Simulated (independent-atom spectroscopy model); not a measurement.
Calculated thin-foil intensities (RBEB ionisation, xraylib yields and rates) for an ideal detector. Only a fixed set of main lines is modelled (Kα, Kβ; from Sc Lℓ, Lη, Lα, Lβ1-4,6,15, Lγ1-3; from Gd Mα and Mβ, which are rough), and Siegbahn partners within 80 eV are merged at their weighted mean. Lines under 0.5 % are left out. Conditions: 80 keV beam, spectrum up to 10 keV.

Q: Every element of the compound shows at least one peak. Which elements are present, and in what ratio?

```
energy (keV)  relative intensity
       2.270               100.0
       2.362                52.3
       2.767                 2.3
       2.957                0.70
       3.133                62.2
       3.317                24.0
       3.389                 6.0
       3.528                 6.3
       3.718                 2.5
       3.951                 1.1
       4.453                 2.1
       4.929                0.65
       5.031                54.2
       5.489                23.7
       5.497                 3.5
       5.593                 5.4
       5.851                 8.9
       6.327                 4.0
       6.610                 2.1
       8.953                 2.6
```

In this model the signal per atom, relative to the largest, is 1.00 for the peak at 2.270, 0.622 for the peak at 3.133, 0.542 for the peak at 5.031.

A: PrTlCd. Assignments: 2.270 Tl Mα1,2, 2.362 Tl Mβ, 2.767 Cd Lℓ, 2.957 Cd Lη, 3.133 Cd Lα1,2, 3.317 Cd Lβ1, 3.389 Cd Lβ3,4, 3.528 Cd Lβ2,15, 3.718 Cd Lγ1, 3.951 Cd Lγ2,3, 4.453 Pr Lℓ, 4.929 Pr Lη, 5.031 Pr Lα1,2, 5.489 Pr Lβ1, 5.497 Pr Lβ4, 5.593 Pr Lβ3, 5.851 Pr Lβ2,15, 6.327 Pr Lγ1, 6.610 Pr Lγ2,3, 8.953 Tl Lℓ. Intensity over signal per atom gives Tl 100.0/1.00 ≈ 100, Cd 62.2/0.622 ≈ 100, Pr 54.2/0.542 ≈ 100, in the ratio 1 : 1 : 1.
